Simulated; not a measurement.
A short materials screen. A metal film that reacts with Ge consumes substrate; on a shallow junction the depth consumed per thickness of contact matters as much as the driving force.

The reference row is NiGe. 8 nm of metal is deposited and fully reacted. All products have no gap at this level.

Methods, by column: volume per atom: r²SCAN, relaxed cell; metal volume, Ge volume: r²SCAN, the element in its room-temperature structure; ΔH_f: r²SCAN, 0 K, against the elements in the same set-up, no fitted corrections.

Whether these are the forms stable at ambient conditions was not checked: TiGe2 (Fddd, oF24). No claim is made that these are known or stable phases: YGe2 (I4₁/amd, tI12); Pd5Ge (C2/m, mS24). Run without spin polarisation: all four compounds and all the elements but Ni. Spin–orbit coupling is left out unless named. No other phase of the formula is at hand at the same level beside TiGe2 (Fddd, oF24), Pd5Ge (C2/m, mS24). ΔH_f counts from the lowest computed solid of each element: Ge (Fd-3m), Ni (Fm-3m, ferromagnetic), Pd (Fm-3m), Ti (P6/mmm, the ω phase, which r²SCAN puts below the usual hcp form), Y (P6_3/mmc).

| crystal | Ge atoms per metal atom | V (Å³/atom) | V of the metal (Å³/atom) | V of Ge (Å³/atom) | ΔH_f (eV/atom) |
|---|---|---|---|---|---|
| NiGe (Pnma), reference | 1.000 | 13.30 | 10.52 | 22.83 | −0.265 |
| YGe2 (I4₁/amd, tI12) | 2.000 | 21.64 | 33.49 | 22.83 | −0.581 |
| Pd5Ge (C2/m, mS24) | 0.200 | 14.94 | 14.91 | 22.83 | −0.320 |
| TiGe2 (Fddd, oF24) | 2.000 | 15.82 | 17.31 | 22.83 | −0.396 |

Definitions used: Ge consumed = metal thickness × y × V(Ge)/V(metal); product = metal thickness × (1 + y) × V/V(metal); ratio = consumed/product; volume change = product/(metal + consumed) − 1.

### Question
From the table, find Ge consumed, product thickness, Ge consumed per nm of product and volume change for TiGe2 (Fddd, oF24).

### Answer

Ge consumed: 8 × 2.000 × 22.83/17.31 = 21.10 nm; product thickness: 8 × (1 + 2.000) × 15.82/17.31 = 21.93 nm; Ge consumed per nm of product: 21.10/21.93 = 0.96; volume change: 100 × (21.93/(8 + 21.10) − 1) = −25 %.

### Question
Put the candidates in order of Ge consumed per nm of product, lowest first.

### Answer
The same steps for every row:

| crystal | Ge consumed (nm) | product thickness (nm) | consumed per nm of product | volume change (%) |
|---|---|---|---|---|
| NiGe (Pnma), reference | 17.36 | 20.23 | 0.86 | −20 |
| YGe2 (I4₁/amd, tI12) | 10.91 | 15.51 | 0.70 | −18 |
| Pd5Ge (C2/m, mS24) | 2.45 | 9.62 | 0.25 | −8 |
| TiGe2 (Fddd, oF24) | 21.10 | 21.93 | 0.96 | −25 |

Ranking by Ge consumed per nm of product, lowest first: Pd5Ge (C2/m, mS24) (0.25 ± 0.0079), YGe2 (I4₁/amd, tI12) (0.70 ± 0.022), NiGe (0.86 ± 0.027), TiGe2 (Fddd, oF24) (0.96 ± 0.030). The ± follows from allowances picked for this note (volume per atom 1 %, metal volume 1 %, 3 % for the model), carried to first order and added in quadrature; ≈ joins neighbours closer than their two ± added in quadrature. On this figure 2 of 3 candidates do clearly better than the reference.

Which phase forms first is kinetic; barrier heights, resistivities and agglomeration are not treated. Phases over 50 meV/atom above the lowest one at hand were not drawn (by r²SCAN where it compared them, else by the largest value; a layered or molecular lowest phase counts only with a dispersion term); other phases could lie lower still. Rows were sampled with a lean to familiar crystals, related or not, whatever their agreement with measurement; tables with many equal figures were not kept. Limits of the draw: ΔH_f under −0.03 eV/atom; for ΔH_f, runs without a dispersion term and no Mn. As a rule kept out of such tables: 4f compounds, open-shell compounds run without a Hubbard term, cells found unstable in the tests at hand, cells close to a higher symmetry, and runs set to a pressure or over 12 % in volume from the crystal's fullest run.
